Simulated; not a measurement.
A starting guess for Ta3Ge:

```xyz
4
Lattice="0.0000 3.4700 3.4700 3.4700 0.0000 3.4700 3.4700 3.4700 0.0000" Properties=species:S:1:pos:R:3 pbc="T T T"
Ge     0.0000     0.0000     0.0000
Ta     3.4700     3.4700     3.4700
Ta     1.7350     1.7350     1.7350
Ta     5.2049     5.2049     5.2049
```

Q: What pressure does PBE in a plane-wave PAW code find here?

A: -21.8 GPa.

Q: Cell and atoms are relaxed under the start's symmetry. What changes?

A: The volume shrinks by 16.9 % and the energy changes by -282 meV/atom; space group Fm-3m. Structure at the end of this first relaxation, on a coarse k-mesh:
```xyz
4
Lattice="0.0000 3.2629 3.2629 3.2629 0.0000 3.2629 3.2629 3.2629 0.0000" Properties=species:S:1:pos:R:3 pbc="T T T"
Ge     0.0000     0.0000     0.0000
Ta     3.2629     3.2629     3.2629
Ta     1.6314     1.6314     1.6314
Ta     4.8943     4.8943     4.8943
```

A made-up cell: these elements were put on the sites of a structure type; neither database checked (COD, Materials Project) lists it. Its standing as an ambient phase is unchecked. The PBE relaxation kept the symmetry of its start; whether a distortion lowers the energy is not shown. No spin polarisation was allowed. Spin–orbit coupling is left out wherever it is not named.

Potentials: the later of the program's two PAW sets.
